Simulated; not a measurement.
CsSbF6:
```cif
data_Cs3F18Sb3
_chemical_formula_sum 'Cs3 Sb3 F18'
_space_group_name_H-M_alt 'R-3 :H'
_space_group_IT_number 148
_space_group_name_Hall '-R 3'
_cell_length_a 7.87527
_cell_length_b 7.87527
_cell_length_c 8.09011
_cell_angle_alpha 90.000
_cell_angle_beta 90.000
_cell_angle_gamma 120.000
loop_
_atom_site_label
_atom_site_type_symbol
_atom_site_symmetry_multiplicity
_atom_site_Wyckoff_symbol
_atom_site_fract_x
_atom_site_fract_y
_atom_site_fract_z
_atom_site_occupancy
Cs1 Cs 3 b 0.00000 0.00000 0.50000 1
Sb1 Sb 3 a 0.00000 0.00000 0.00000 1
F1 F 18 f 0.05021 0.21509 0.13760 1
```
(The calculation used a cell of 8 atoms; values per cell refer to that cell.)

Relaxed at zero pressure with plane-wave PAW r²SCAN.

**Question.** The volume is lowered by 9 % and shape and atoms relax at that volume. What pressure results, and how do the axes share the change?

**Answer.** 1.9 GPa; a -3.0 %, b -3.0 %, c -3.4 %; the energy rises by 9 meV/atom.

**Question.** The gap sampled on the k-mesh is 6.39 eV before. And after?

**Answer.** 6.40 eV.

**Question.** Give the new structure.

**Answer.** 
Space group R-3, hexagonal axes (No. 148); a = b = 7.643 Å, c = 7.817 Å, α = β = 90.00°, γ = 120.00°

```json
[
 {"atom": "Cs", "site": "3b", "symmetry": "-3.", "x": "0.0000", "y": "0.0000", "z": "0.5000"},
 {"atom": "Sb", "site": "3a", "symmetry": "-3.", "x": "0.0000", "y": "0.0000", "z": "0.0000"},
 {"atom": "F", "site": "18f", "symmetry": "1", "x": "0.0434", "y": "0.2187", "z": "0.1421"}
]
```

The phase is kept; no other phase was compared at this pressure.

The workflow started from a Materials Project entry (that database holds measured and hypothetical structures alike); the Crystallography Open Database files this formula in space group No. 148, but the cells were not matched. Whether it is the stable phase at ambient conditions was not checked. The cell was relaxed with r²SCAN under the symmetry of its start; whether a distortion lowers the energy is not shown. Scalar-relativistic: spin–orbit coupling is off unless named, which matters more the heavier the elements.

Potentials: the later of the program's two PAW sets.
